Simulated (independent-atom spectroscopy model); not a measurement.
Simulated: specular X-ray reflectivity by Parratt recursion with Névot-Croce roughness and Henke factors; no beam divergence or background; θ is the grazing angle of incidence, not 2θ. Photon energy 8047.8 eV (λ = 1.5406 Å).

Q: A film of CaF₂ lies on SrTiO₃ (density 5.12 g/cm³, roughness 0.85 nm). What thickness, density and surface roughness give this curve?

```
θ (°)  log₁₀ R
  0.1    -0.01
 0.15    -0.02
  0.2    -0.04
 0.25    -0.07
  0.3    -0.23
 0.35    -3.02
  0.4    -1.99
 0.45    -1.86
  0.5    -1.96
 0.55    -2.16
  0.6    -2.47
 0.65    -2.88
  0.7    -3.47
 0.75    -4.03
  0.8    -3.81
 0.85    -3.58
  0.9    -3.51
 0.95    -3.56
    1    -3.70
 1.05    -3.94
  1.1    -4.28
 1.15    -4.73
  1.2    -5.13
 1.25    -5.06
  1.3    -4.88
 1.35    -4.80
  1.4    -4.84
 1.45    -4.96
  1.5    -5.16
 1.55    -5.45
  1.6    -5.82
 1.65    -6.17
  1.7    -6.25
 1.75    -6.15
  1.8    -6.10
 1.85    -6.12
  1.9    -6.23
 1.95    -6.41
    2    -6.67
 2.05    -6.98
  2.1    -7.29
 2.15    -7.46
  2.2    -7.48
 2.25    -7.47
  2.3    -7.51
 2.35    -7.61
  2.4    -7.78
 2.45    -8.01
  2.5    -8.28
 2.55    -8.55
```

A: The curve was made with thickness 9.38 nm, density 3.06 g/cm³ and roughness 0.75 nm. In a fit the fringe spacing fixes the thickness, the fringe contrast the density (the film is lighter than the substrate, whose critical angle can dominate), and the decay at high angle the roughness. Three successive clear minima on this grid, from 0.75° to 1.7°, give λ/(2Δsin θ) ≈ 9.3 nm without a refraction correction.
